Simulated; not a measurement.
The relaxed structure here is a generated cell of MoS2: the first start was made by placing the elements on the sites of a structure type, and the end was not matched to a known phase here, so it may be hypothetical. Known forms of MoS2 include space group No. 160, 194.

A relaxed structure of MoS2. Space group I4₁/amd (No. 141), relaxed from an anatase-type start. Level of theory: r2SCAN (plane waves to 500 eV, PAW, scalar-relativistic).

```xyz
6
Lattice="-2.3836 2.3836 4.6475 2.3836 -2.3836 4.6475 2.3836 2.3836 -4.6475" Properties=species:S:1:pos:R:3 pbc="T T T"
Mo     0.0000     0.0000     4.6475
Mo     2.3836     0.0000     2.3237
S      0.0000     0.0000     2.2080
S      0.0000     2.3836     4.5317
S      0.0000     2.3836     0.1157
S      0.0000     0.0000     7.0869
```

For MoS2, the volume per atom comes out as 17.60 Å³. The density is 5.03 g/cm³ and the band gap is zero (metallic). The density of states at the Fermi level is about 0.63 states/eV/atom (0.05 eV Fermi–Dirac broadening, 14×14×14 k-mesh), the shortest distances is Mo–S 2.39 Å; S–S 3.17 Å; Mo–Mo 3.33 Å and the k-mesh is 14×14×14.

The calculation was run without spin polarisation, so it does not tell whether this cell would be magnetic.

The run could not lose the symmetry of its start, so the end can be a saddle point.
